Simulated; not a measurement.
## Rb2O (anti-fluorite): energy against volume

Rb2O (anti-fluorite)

```yaml
crystal:
  lattice:
    - [-2.36408, 2.36622, 3.34483]
    - [2.36408, -2.36622, 3.34483]
    - [2.36408, 2.36622, -3.34483]
  atoms:
    - { symbol: Rb, position: [0.25001, 0.75001, 0.50000] }
    - { symbol: Rb, position: [0.74999, 0.24999, 0.50000] }
    - { symbol: O, position: [0.00000, 0.00000, 0.00000] }
```

Equation-of-state scan: isotropic scaling of the cell above, V₀ being its volume. The atoms relax within the cell's symmetry.

All values below come from PBEsol (plane waves to 420 eV, PAW, scalar-relativistic). k mesh 10×10×10 (Γ-centred), Fermi-Dirac smearing 0.05 eV. The energy includes the smearing's −TS. Compression counts positive. Left out: 2 of 9 points, with atoms too close for the PAW data. Rb2O was relaxed with its symmetry unable to fall. The relaxation of Rb2O began in Pnnm and ended in this group. ΔE is measured from the relaxed starting cell.

```csv
a (Å),ΔE (meV/atom),P (GPa)
6.6221,2.0,0.88
6.6560,0.5,0.42
6.6897,0.0,0.00
6.7229,0.5,-0.39
6.7559,1.8,-0.75
6.7885,3.9,-1.08
6.8209,6.8,-1.38
```

Summary:

Pressure at the smallest volume: 0.88 GPa
Energy cost of the largest compression: 2.0 meV/atom
Energy cost of the largest expansion: 6.8 meV/atom
Bulk modulus B₀ (third-order Birch-Murnaghan fit): 27.0 GPa
Pressure derivative B₀′ (fit): 4.7
Equilibrium volume of the fit: 24.94 Å³/atom

The 9 points together took very roughly 2.6 core-minutes.

(Under strain, the slope of the energy per volume gives the stress and its curvature an elastic modulus.)
